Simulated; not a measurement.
Polymorphs of SiO₂, each relaxed with the unnamed program at the PBEsol level (PAW):

A: P4_2/nmc
a = 2.821 Å, b = 2.821 Å, c = 8.605 Å, α = 90.00°, β = 90.00°, γ = 90.00°

```json
[
 {"atom": "Si", "site": "2a", "symmetry": "-4m2", "x": "0.0000", "y": "0.0000", "z": "0.0000"},
 {"atom": "O", "site": "4d", "symmetry": "2mm.", "x": "0.0000", "y": "0.5000", "z": "0.0993"}
]
```

B: P4_32_12
a = 5.028 Å, b = 5.028 Å, c = 7.011 Å, α = 90.00°, β = 90.00°, γ = 90.00°

| atom | site | symmetry | x | y | z |
|---|---|---|---|---|---|
| Si | 4a | ..2 | 0.2020 | 0.2020 | 0.0000 |
| O | 8b | 1 | 0.3981 | 0.2604 | 0.1783 |

Problem. Order them by energy per atom at 0 K (lowest first) at the level PBEsol.

Solution. B (+0 meV/atom), A (+223 meV/atom)

Problem. Give each one's gap.

Solution. A 5.04 eV; B 5.57 eV.

Constructed cells (a structure type filled with these elements, in neither database checked): A. Not the usual ambient phase: A; B. All cells were relaxed under the symmetry of their starts (and spin orders); stability against distortions was not tested throughout.

Energies hold the estimated change up to a 700 eV cutoff; steps of a few meV lie near the error of the meshes.

Potentials: the earlier of the program's two PAW sets. The files were generated under PBE; for other functionals the program regenerates the frozen cores, and for LDA and PBEsol the local potential too.
